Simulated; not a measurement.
**TmI2: from a guess to a relaxed structure**

These are results of an electronic-structure code, DFT PBE, scalar-relativistic, plane waves, PAW, and for the lanthanide a 4f-in-core norm-conserving potential, not measurements. Cutoff 690 eV, Gaussian smearing, Γ-centred meshes. Cell and atoms relax first on a coarse mesh and then on a finer one. In between, the cell is made exact in the group found at 0.06 Å. In metals the finer mesh still leaves noise of several meV/atom or more. The steps can't lower the symmetry of their start. No spin polarisation.

A trial structure of TmI2 was built thus: random cell by space group and Wyckoff sites (F-43m, No. 216). Lengths were set from tabulated atomic sizes, so they are only a guess.

```
Tm I
1.0
     0.00000    3.92339    3.92339
     3.92339    0.00000    3.92339
     3.92339    3.92339    0.00000
Tm I
1 2
Direct
  0.00000 0.00000 0.00000
  0.25000 0.25000 0.25000
  0.50000 0.50000 0.50000
```

Energies over the elements count from the elements' standard structures at the same level, with no fitted energy shifts.

Task: Which structure results?

Result: The symmetry stays F-43m (No. 216). The volume per atom shrinks by 4.5 %, from 40.3 to 38.4 Å³. The shortest distance goes from 3.40 Å (Tm–I and I–I) to 3.35 Å (Tm–I and I–I). Conventional cell: a = 7.727 Å. Tm has 4 I at 3.35 Å and 6 I at 3.86 Å; I on its first site has 4 I at 3.35 Å and 4 Tm at 3.35 Å; I on its second site has 4 I at 3.35 Å and 6 Tm at 3.86 Å.

```cif
data_structure
_symmetry_space_group_name_H-M 'F-43m'
_symmetry_Int_Tables_number 216
_cell_length_a 7.7265
_cell_length_b 7.7265
_cell_length_c 7.7265
_cell_angle_alpha 90.000
_cell_angle_beta 90.000
_cell_angle_gamma 90.000
_cell_volume 461.27
loop_
_atom_site_label
_atom_site_type_symbol
_atom_site_symmetry_multiplicity
_atom_site_Wyckoff_symbol
_atom_site_fract_x
_atom_site_fract_y
_atom_site_fract_z
_atom_site_occupancy
Tm1 Tm 4 a 0.00000 0.00000 0.00000 1
I1 I 4 d 0.25000 0.25000 0.75000 1
I2 I 4 b 0.50000 0.00000 0.00000 1
```

Task: How does it come out in energy, and is it a metal?

Result:

* Formation energy: −0.10 eV/atom
* Gap on the 10×10×10 mesh of the 3-atom cell: 0 eV (a metal)

The last run used Gaussian smearing of 0.10 eV. Spin–orbit coupling, which can matter for I, is left out. An odd number of valence electrons (the lanthanide is held trivalent, its 4f shell in the core) allows no gap without spin; another valence of the lanthanide, a larger cell or a magnetic state could open one. The cell is a metal run without spin; a magnetic state may lie lower. The reference form of I is held partly by dispersion forces, which this level lacks. A structure relaxed within its symmetry needn't be a true minimum. In all, the 3 runs took 3.8 min on 1 thread of Arm Neoverse N1, on a shared host. Another cell of TmI2 relaxed alike, in Fm-3m, lies 0.74 eV/atom lower, so this cell isn't the stable form at this level.

The lanthanide is trivalent by construction, without f bands, f moments or other valences. The reference runs of the other elements, and any phases without the lanthanide, used 420 eV, which shifts energies against them by under 10 meV/atom. The lanthanide's reference is the lowest of its hcp, dhcp and fcc cells.
